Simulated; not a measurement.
WS₂ in space group R3m (No. 160; W on 3a, S on 3a, S on 3a), plane-wave PAW PBE, all energies at zero smearing, with the estimated change up to a 700 eV cutoff added, with one set of potentials and settings (totals compare only within such a set). Cell of 3 atoms (1 W, 2 S): -12191.443 eV.

```csv
element,reference phase,E (eV/atom)
W,"Im-3m, 1 atoms in the cell",-10384.8193
S,"Fddd, 32 atoms in the cell",-902.0599
```

Formation energy per atom, worked out: (-12191.443 − 1×(-10384.8193) − 2×(-902.0599))/3 = -0.835 eV/atom (-81 kJ per mol of atoms), at 0 K, without zero-point energy or fitted corrections.

The workflow started from a Materials Project entry (that database holds measured and hypothetical structures alike); the Crystallography Open Database files this formula in space group No. 160, but the cells were not matched. It is not the phase usual at ambient conditions (space group No. 194). The cell was relaxed with PBE under the symmetry of its start; whether a distortion lowers the energy is not shown. No spin polarisation was allowed. A crystal of weakly bound layers computed without a dispersion correction: the cell and the soft elastic constants depend strongly on that. The references are the lowest solids computed at this level, not always the standard phases. Spin–orbit coupling is left out wherever it is not named.

Potentials: the later of the program's two PAW sets.
